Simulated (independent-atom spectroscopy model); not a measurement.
## Ion backscattering of KEuGeS₄

Material: KEuGeS₄, density 3.672 g/cm³ (from a cell in the Crystallography Open Database). Calculated for a thin film: kinematic factor at the mean atomic weight, Rutherford cross section in the laboratory frame with L'Ecuyer screening, area = atoms × cross section. Energy loss, isotope splitting and nuclear resonances are left out, resolution is ideal, and atoms about as light as the ion give no peak.

Conditions: 2.3 MeV ⁴He ions, scattering angle 165°.

```
energy (keV)  assignment  relative intensity  kinematic factor  cross section (b/sr)
        1404           S                25.3            0.6105                 0.251
        1536           K                 9.0            0.6677                 0.358
        1852          Ge                25.8            0.8050                  1.03
        2074          Eu               100.0            0.9016                  3.98
```
